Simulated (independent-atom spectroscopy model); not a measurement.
**Electron backscattering and penetration of Rb₂InHgI₆**

Material: Rb₂InHgI₆, density 4.598 g/cm³ (from a DFT-relaxed cell). Monte Carlo simulation with 6000 electron tracks, free-atom Dirac elastic cross sections and the Joy-Luo stopping power; no straggling, secondaries or channelling.

Beam tilt 45° from the normal.

| beam (keV) | backscatter coefficient | mean exit energy / beam energy | depth holding 99 % of tracks (nm) | median deposition depth (nm) | radius holding 90 % of exits (nm) |
| --- | --- | --- | --- | --- | --- |
| 7 | 0.49 | 0.77 | 390 | 100 | 220 |
| 15 | 0.51 | 0.78 | 1300 | 350 | 690 |
| 25 | 0.51 | 0.79 | 2800 | 790 | 1600 |

Run: 1.4 s of CPU time on 1 thread of Intel(R) Xeon(R) Processor @ 2.60GHz (shared host), peak memory 0.87 GiB.
